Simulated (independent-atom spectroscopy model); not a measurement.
Angle-resolved photoemission from 0.47 nm Rh on GaAs

Simulated: angle-resolved photoelectron peak ratio of a uniform film on a substrate, with effective attenuation lengths from TPP-2M inelastic mean free paths (nominal band gaps) corrected for elastic scattering by the single-scattering albedo, Dirac-Hartree-Slater cross sections, magic-angle geometry in the dipole approximation. Angles are from the surface normal. Film Rh (11.15 g/cm³) on GaAs (5.32 g/cm³), photon energy 1486.7 eV, peaks Rh 3d5/2 (film) and Ga 2p3/2 (substrate).

Attenuation lengths: 1.28 nm for the film peak in the film, 0.532 nm for the substrate peak in the film and 0.826 nm in the substrate.

The ratio is R = R∞·[1 − exp(−d/(L_f cos θ))]/exp(−d/(L_s cos θ)), with L_f and L_s the first two lengths and R∞ = 1.764 the ratio of the bulk signals, which holds the third.

| emission angle (°) | film/substrate ratio |
| --- | --- |
| 0 | 1.31 |
| 10 | 1.34 |
| 20 | 1.46 |
| 30 | 1.69 |
| 40 | 2.13 |
| 45 | 2.49 |
| 50 | 3.03 |
| 55 | 3.89 |
